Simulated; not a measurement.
Sr₄LiMn₂Cu₃S₄O₄, one structure, two calculations

Cell: a computed structure from the Materials Project (it need not be an observed phase), taken as it stands.

```
CELL_PARAMETERS angstrom
2.91367 -8.84659 0.00000
2.91367 8.84659 0.00000
0.00000 0.00000 5.82750
ATOMIC_POSITIONS crystal
Li 0.00000 0.00000 0.50000
Sr 0.09511 0.40887 0.75197
Sr 0.59113 0.90489 0.24803
Sr 0.40887 0.09511 0.24803
Sr 0.90489 0.59113 0.75197
Mn 0.00000 0.50000 0.25056
Mn 0.50000 0.00000 0.74944
Cu 0.50000 0.50000 0.00000
Cu 0.50000 0.50000 0.50000
Cu 0.00000 0.00000 0.00000
S 0.32692 0.17613 0.75124
S 0.82387 0.67308 0.24876
S 0.17613 0.32692 0.24876
S 0.67308 0.82387 0.75124
O 0.75121 0.24879 0.00000
O 0.24992 0.75008 0.50000
O 0.24879 0.75121 0.00000
O 0.75008 0.24992 0.50000
```

Atoms are numbered from 1 in the order listed; like atoms form one site, named after its first atom.

First run. Computed with an electronic-structure code: DFT, PBE, plane waves and PAW, scalar-relativistic, collinear spin, 420 eV cutoff, Γ-centred 6×6×6 k-points, Fermi–Dirac smearing 0.05 eV. Start moments as typed (μB): 0 0 0 0 0 -5 5 0 0 0 0 0 0 0 0 0 0 0 by atom.

```
site  atom  V_zz (10²¹ V/m²)     η  m (μB)
  Li     1             0.059  0.01    0.00
  Sr     2              1.29  0.23    0.00
  Mn     6             14.81  0.00   -3.73
 Cu8     8              0.89  0.01    0.00
 Cu9     9              0.98  0.14    0.00
Cu10    10              0.98  0.13    0.00
   S    11             -3.87  0.18    0.02
 O15    15             -2.81  0.68    0.00
 O16    16             -2.87  0.61    0.00
```

Second run. The same atoms and settings, except that a Hubbard term is added (U = 4.9 eV on Mn d).

**Question.** Given the first result, estimate the second.

**Answer.** 

```
site  atom   V_zz     η  change of V_zz  m (μB)
  Li     1  0.059  0.02            0.00    0.00
  Sr     2   1.17  0.21           -0.12    0.00
  Mn     6  15.35  0.00           +0.54   -4.02
 Cu8     8   0.91  0.01           +0.02    0.00
 Cu9     9   1.01  0.14           +0.03    0.00
Cu10    10   1.01  0.13           +0.03    0.00
   S    11  -3.90  0.30           -0.03    0.01
 O15    15  -2.28  0.50           +0.53    0.00
 O16    16  -2.35  0.42           +0.52    0.00
```

The largest change of V_zz is on Mn, from 14.81 to 15.35. In per cent, |V_zz| changes by +4 on Mn, +1 on S, -19 to -18 on O (all sites that start above 2). Where |V_zz| stays above 0.1, η moves most on O16, from 0.61 to 0.42. The absolute magnetisation of the cell goes from 9.0 to 9.6 μB. The first run finds no gap above 0.1 eV, the second does.

Without spin–orbit coupling (the program notes it for Sr) the gradients can shift by some per cent, and by up to a factor of two, as the program warns. With these PAW files V_zz is typically within 2 to 3 % of all-electron values, but misses above 10 % occur on Li. The magnetic order is the one that the run reached from its start moments, not necessarily the measured one.
For the first run: The run finds no gap above 0.1 eV (a metal, or nearly one), so the gradients can move by 10 % or more with the k-mesh. Semilocal functionals can leave a metal where correlation in the d or f shell opens a gap in the real compound, and that would change the values at and beside Cu and Mn.
For the second run: With a gap of 0.9 eV on this mesh, small gradients can still move by 0.1 × 10²¹ V/m² or more as the k-mesh gets denser.

Time and hardware: of two timed runs behind this (inputs of 18 atoms), the shorter took 13 min of wall time and the longer 14 min, on 2 threads of Arm Neoverse V1. Launch command: `dft run input.yaml --threads 2 --pin off --max-ram 5120MiB --backend cpu --events-out ev --progress --plain --runs-dir out`. The hosts were shared with other jobs. The program was a development build.
